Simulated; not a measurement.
AlN:
```yaml
crystal:
  lattice:
    - [0.00000, 2.02262, 2.02262]
    - [2.02262, 0.00000, 2.02262]
    - [2.02262, 2.02262, 0.00000]
  atoms:
    - { symbol: Al, position: [0.50000, 0.50000, 0.50000] }
    - { symbol: N, position: [0.00000, 0.00000, 0.00000] }
```

Relaxed with PBEsol. Special points in fractions of this cell's reciprocal vectors: Γ (0.000, 0.000, 0.000); X (0.500, 0.000, 0.500); U (0.625, 0.250, 0.625); K (0.375, 0.375, 0.750); L (0.500, 0.500, 0.500); W (0.500, 0.250, 0.750).

**Question.** List the band energies nearest the valence-band maximum at these points for DFT-PBEsol with PAW potentials.

**Answer.** In eV from the valence-band maximum; about four levels below and three above (degenerate sets whole), none deeper than 8.9 eV; … stands for higher levels left out; points with the same levels are listed once.

| k | below | above |
|---|---|---|
| Γ | 0.00 0.00 0.00 | 5.63 … |
| X | -7.43 -2.82 -2.82 | 4.55 5.14 13.95 |
| U | -6.57 -5.50 -2.31 | 5.76 9.15 12.69 |
| L | -8.35 -1.09 -1.09 | 6.04 10.90 10.90 |
| W | -5.75 -5.75 -3.94 | 8.05 10.59 10.59 |

Space group Fm-3m (rock salt). This is a known high-pressure phase of the composition, computed here at zero pressure and temperature. The PBEsol relaxation kept the symmetry of its start; its stability against distortions is not shown here.

Potentials: the later of the program's two PAW sets.
